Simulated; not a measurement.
TiAs4Ge2:
```xyz
7
Lattice="3.7923 0.0000 0.0000 -1.8961 3.2842 0.0000 0.0000 0.0000 46.0000" Properties=species:S:1:pos:R:3 pbc="T T F"
As     0.0000     2.1895    18.0258
Ge     1.8961     1.0947    19.1619
As     1.8961     1.0947    21.5916
Ti     0.0000     0.0000    23.0000
As     0.0000     2.1895    24.4084
Ge     0.0000     2.1895    26.8381
As     1.8961     1.0947    27.9742
```
Free-standing layer in the xy plane with vacuum along z and no interaction between images.

Relaxed with PBE. Special points in fractions of this cell's reciprocal vectors: Γ (0.000, 0.000, 0.000); M (0.500, 0.000, 0.000); K (0.333, 0.333, 0.000).

Task: List the band energies nearest the Fermi level at these points for PBE with spin–orbit coupling in a plane-wave PAW code.

Result: In eV from the Fermi level; about four levels below and three above (degenerate sets whole), none deeper than 8.9 eV; points with the same levels are listed once.

```tsv
k	below	above
Γ	-0.81 -0.81 -0.72 -0.72	0.39 0.39 0.55 0.55 0.55 0.55
M	-0.56 -0.56 -0.19 -0.19	0.94 0.94 1.13 1.13
K	-1.69 -1.69 -1.65 -1.65	0.76 0.76 0.82 0.82
```

The layer is a metal in this calculation (no gap on the 18×18 k-mesh), although none of these points has a level at the Fermi level; the table doesn't show a band gap.

Space group P-3m1 (MA2Z4 (octahedral core, outer Z over the far inner Z)-type). The layer was typed in or built on a layer type; whether it exists free-standing was not checked. The cell was relaxed with PBE under the symmetry of its start; whether a distortion lowers the energy is not shown. No spin polarisation was allowed.

Potentials: the later of the program's two PAW sets.
